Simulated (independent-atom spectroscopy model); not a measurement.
## Microprobe k-ratios of RbOs₂O₆

Material: RbOs₂O₆, density 7.134 g/cm³ (from a DFT-relaxed cell). k-ratios are calculated against notional pure-element standards by Monte Carlo with 8000 tracks; absorption is included, secondary fluorescence is not, and H to Be give no line. Absorption of lines under 1 keV comes from tables that are poor there, so their k-ratios are uncertain by tens of per cent; lines near an edge of the matrix are ill-defined too.

Beam 20 keV at normal incidence, take-off angle 40°.

| line | mass share (%) | k-ratio | k / mass fraction | escaping fraction | mean depth (nm) |
| --- | --- | --- | --- | --- | --- |
| Rb Lα | 15.2 | 0.134 | 0.88 | 0.61 | 400 |
| Os Lα | 67.7 | 0.598 | 0.88 | 0.97 | 270 |
| O Kα | 17.1 | 0.0551 | 0.32 | 0.13 | 430 |

Run: 0.62 s of CPU time on 1 thread of Intel(R) Xeon(R) Processor @ 2.60GHz (shared host), peak memory 0.87 GiB. The time includes the standards where they had not yet been cached.
